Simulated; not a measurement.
LiNbO₃ in space group R-3 (No. 148; Li on 6c, Nb on 6c, O on 18f) at seven volumes, the unnamed program at the PBEsol level (PAW), shape and atoms relaxed at each. One row is withheld.

```tsv
V (Å³/atom)	P (GPa)
10.053	9.64
10.385	5.82
10.716	?
11.048	0.00
11.379	-2.21
11.711	-4.01
12.042	-5.53
```

### Question
Fit the shown pressures and predict the withheld one.

### Answer
Third-order Birch–Murnaghan: P = (3/2)B₀(x^(7/2) − x^(5/2))[1 + (3/4)(B′ − 4)(x − 1)] with x = (V₀/V)^(2/3). Least squares on the six rows gives V₀ = 11.048 Å³/atom, B₀ = 80.11 GPa, B′ = 5.16. At V = 10.716, x = 1.0205 and P = 2.64 GPa. The run itself gave 2.66 GPa.

The first step of the workflow began from a Materials Project structure, measured or hypothetical; the Crystallography Open Database files this formula in space group No. 148, but the cells were not matched. It is not the phase usual at ambient conditions (space group No. 161). The PBEsol relaxation kept the symmetry of its start; whether a distortion lowers the energy is not shown. The run is not spin-polarised.

Potentials: the earlier of the program's two PAW sets. The files were generated under PBE; for other functionals the program regenerates the frozen cores, and for LDA and PBEsol the local potential too.
